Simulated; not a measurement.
Values for one crystal, relaxed and computed with r²SCAN+D4 (plane waves, PAW); other levels are named.

```yaml
volume_per_atom: 33.54 Å³
electronic_character: metallic (no gap)
Bulk modulus (Birch–Murnaghan fit): 38.2 GPa
Pressure derivative B′: 2.9
Density of states at the Fermi level: 0.52 states/eV per atom (mean over ±0.08 eV)
```

Pick the material that matches.
A. Gd, hcp (Mg type)
B. Zr, hcp (Mg type)
C. W, bcc (W type)
D. V, bcc (W type)

A, Gd, hcp (Mg type)

Space group P6_3/mmc (hcp (Mg type)). The cell was relaxed with r²SCAN+D4 under the symmetry of its start. Spin order of the final state: ferromagnetic, chosen from 2 collinear starts compared on coarse meshes (ties went to the first, and starts can fall back to one state), not a proven ground state. Textbook magnetic order: ferromagnetic. The 4f shell is half filled with seven parallel spins, which leaves no choice of 4f orbital occupation within this spin state. No Hubbard U is applied. The pairwise dispersion correction was not fitted to metals. Spin–orbit coupling is left out wherever it is not named.

Potentials: the later of the program's two PAW sets.
